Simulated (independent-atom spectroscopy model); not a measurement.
Angle-resolved photoemission from 3.1 nm Si₃N₄ on InP

Model calculation of the angle-resolved photoelectron peak ratio of a uniform film on a substrate, with effective attenuation lengths from TPP-2M inelastic mean free paths (nominal band gaps) corrected for elastic scattering by the single-scattering albedo, Dirac-Hartree-Slater cross sections, magic-angle geometry in the dipole approximation. Angles are from the surface normal. Film Si₃N₄ (3.02 g/cm³) on InP (4.81 g/cm³), photon energy 1253.6 eV, peaks N 1s (film) and In 3d5/2 (substrate).

Attenuation lengths: 1.87 nm for the film peak in the film, 1.79 nm for the substrate peak in the film and 1.61 nm in the substrate.

The ratio is R = R∞·[1 − exp(−d/(L_f cos θ))]/exp(−d/(L_s cos θ)), with L_f and L_s the first two lengths and R∞ = 0.4163 the ratio of the bulk signals, which holds the third.

```tsv
emission angle (°)	film/substrate ratio
0	1.90
10	1.97
20	2.18
30	2.62
40	3.53
45	4.35
50	5.68
55	8.04
```
